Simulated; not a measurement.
NaAt in the rocksalt structure

Computed with an electronic-structure code (plane waves, PAW, 600 eV cutoff): r²SCAN, scalar-relativistic, no spin polarisation, 6×6×6 k-mesh, Gaussian smearing of 0.05 eV. The datasets are the program's generated set soft_2.

Space group Fm-3m (No. 225). a = 6.657 Å, b = 6.657 Å, c = 6.657 Å, α = 90.00°, β = 90.00°, γ = 90.00°
```
atom  site  symmetry       x       y       z
  Na    4b      m-3m  0.5000  0.0000  0.0000
  At    4a      m-3m  0.0000  0.0000  0.0000
```

The start was a prototype's sites filled with these elements, not a measured cell.

The run used a cell of 2 atoms; the mesh refers to it.

```
Volume                  : 36.88 Å³/atom
Band gap                : 3.20 eV
Smallest direct gap     : 3.20 eV
Bader charges           : Na 0.86; At -0.86 e
Pressure derivative B0′ : 4.8
Elastically stable      : yes
```

Question: Fill in the bulk modulus (Birch–Murnaghan) (r²SCAN).

Answer: 15.4 GPa.

Question: Fill in the formation energy from the elements (0 K, uncorrected) (r²SCAN).

Answer: -1.28 eV/atom.

Formal charges Na⁺, At⁻ balance and leave closed shells on every ion, so a band insulator is expected, and the gap is 3.20 eV.

Within 0.6 eV of the edges the projected states are 100 % At 6p at the top of the valence band and 75 % Na 3s at the bottom of the conduction band. Crossing the gap moves an electron from the anion's filled p shell to the metal's empty orbitals, as in ionic insulators.

Semilocal functionals underestimate band gaps, commonly by a third or more. For elements this heavy, spin–orbit coupling would shift levels and gaps; it isn't included here. The cutoff lies a little under the one recommended for one of the datasets.

Wall-clock times with 2 atoms in the input, where recorded: r2SCAN single point (6 runs), 2.7 to 11 s each; r2SCAN elastic-constant run, 23 s. They ran on 2 threads (processor not recorded). Each time covers all that its run computed. The program was a development build.
